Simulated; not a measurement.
TiRh:
```cif
data_RhTi
_chemical_formula_sum 'Ti1 Rh1'
_space_group_name_H-M_alt 'P 1'
_space_group_IT_number 1
_cell_length_a 2.96556
_cell_length_b 2.96556
_cell_length_c 3.40737
_cell_angle_alpha 90.000
_cell_angle_beta 90.000
_cell_angle_gamma 90.000
loop_
_space_group_symop_operation_xyz
  'x, y, z'
loop_
_atom_site_label
_atom_site_type_symbol
_atom_site_fract_x
_atom_site_fract_y
_atom_site_fract_z
_atom_site_occupancy
Ti1 Ti 0.50000 0.50000 0.50000 1
Rh1 Rh 0.00000 0.00000 0.00000 1
```

Relaxed with PBE.

**Question.** Decompose the optical modes at the zone centre into irreducible representations, and say which are infrared and Raman allowed.

**Answer.** Point group 4/mmm: Γ_opt = A2u + Eu. Infrared: A2u, Eu. Raman: none.

**Question.** Assign frequencies (DFPT, plane-wave PAW PBE).

**Answer.** Eu 176, A2u 188 cm⁻¹.

Space group P4/mmm (L1₀ or tetragonal B2). The workflow started from a Materials Project entry (that database holds measured and hypothetical structures alike); the Crystallography Open Database files this formula in space group No. 123, but the cells were not matched. Whether it is the stable phase at ambient conditions was not checked. Symmetry was held in the PBE relaxation; of distortions, only those at the zone centre were tested. The run is not spin-polarised. As this level gives no gap, phonon frequencies hold no LO–TO term and depend on the k-mesh and smearing (Fermi–Dirac, 0.1 eV here).

Potentials: the later of the program's two PAW sets.
